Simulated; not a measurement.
CsCl:
```yaml
crystal:
  lattice:
    - [0.00000, 3.36838, 3.36838]
    - [3.36838, 0.00000, 3.36838]
    - [3.36838, 3.36838, 0.00000]
  atoms:
    - { symbol: Cs, position: [0.00000, 0.00000, 0.00000] }
    - { symbol: Cl, position: [0.50000, 0.50000, 0.50000] }
```

Tensor components refer to the Cartesian frame of this cell.

**Question.** Give the high-frequency dielectric tensor and the Born effective charge tensors of the independent atoms from DFPT, LDA (plane waves, PAW).

**Answer.** 
ε∞:
```
2.64  0.00  0.00
0.00  2.64  0.00
0.00  0.00  2.64
```
Z* of atom 1 (Cs), rows: field, columns: displacement, in e:
```
1.26  0.00  0.00
0.00  1.26  0.00
0.00  0.00  1.26
```
Z* of atom 2 (Cl), rows: field, columns: displacement, in e:
```
-1.26   0.00   0.00
 0.00  -1.26   0.00
 0.00   0.00  -1.26
```

Space group Fm-3m (rock salt). The first step of the workflow began from a Materials Project structure, measured or hypothetical; the Crystallography Open Database files this formula in space group No. 225, but the cells were not matched. It is not the phase usual at ambient conditions (space group No. 221). The cell was relaxed with LDA under the symmetry of its start; its stability against distortions is not shown here. Spin–orbit coupling is left out wherever it is not named.

Potentials: the later of the program's two PAW sets.
